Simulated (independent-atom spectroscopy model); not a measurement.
PrMn₂Si₂: photoelectron survey

Material: PrMn₂Si₂, density 5.981 g/cm³ (from a cell in the Crystallography Open Database). Simulated survey. Each area is atoms × Dirac-Hartree-Slater cross section × dipole angular factor (unpolarised light) × TPP-2M mean free path, with flat transmission and tabulated elemental binding energies, so there are no chemical shifts. The TPP-2M gap parameter is set to 0, which shortens the paths if the solid is an insulator. At this photon energy non-dipole terms are ignored and TPP-2M is extrapolated. Listed are full shells bound by more than 14 eV, with kinetic energy above 150 eV and area above 1 % of the strongest (a doublet is listed only if both partners pass the cuts on binding and kinetic energy, and then whole if its stronger partner passes 1 %); Auger lines and the 2s levels of N, O and F are left out, and shallow levels are bands in real solids.

Conditions: photon energy 2984.3 eV, 90° between source and analyser.

| binding energy (eV) | assignment | relative intensity |
| --- | --- | --- |
| 22.3 | Pr 5p | 5.7 |
| 37.4 | Pr 5s | 2.3 |
| 47.2 | Mn 3p | 11.8 |
| 82.3 | Mn 3s | 10.5 |
| 99.2 | Si 2p3/2 | 2.6 |
| 99.8 | Si 2p1/2 | 1.4 |
| 115.1 | Pr 4d | 34.6 |
| 149.7 | Si 2s | 11.7 |
| 217.6 | Pr 4p3/2 | 25.2 |
| 236.3 | Pr 4p1/2 | 13.0 |
| 304.5 | Pr 4s | 11.8 |
| 638.7 | Mn 2p3/2 | 56.4 |
| 649.9 | Mn 2p1/2 | 29.5 |
| 769.1 | Mn 2s | 58.5 |
| 928.8 | Pr 3d5/2 | 96.5 |
| 948.3 | Pr 3d3/2 | 68.2 |
| 1242.0 | Pr 3p3/2 | 81.3 |
| 1337.0 | Pr 3p1/2 | 39.3 |
| 1511.0 | Pr 3s | 28.6 |
| 1839.0 | Si 1s | 100.0 |
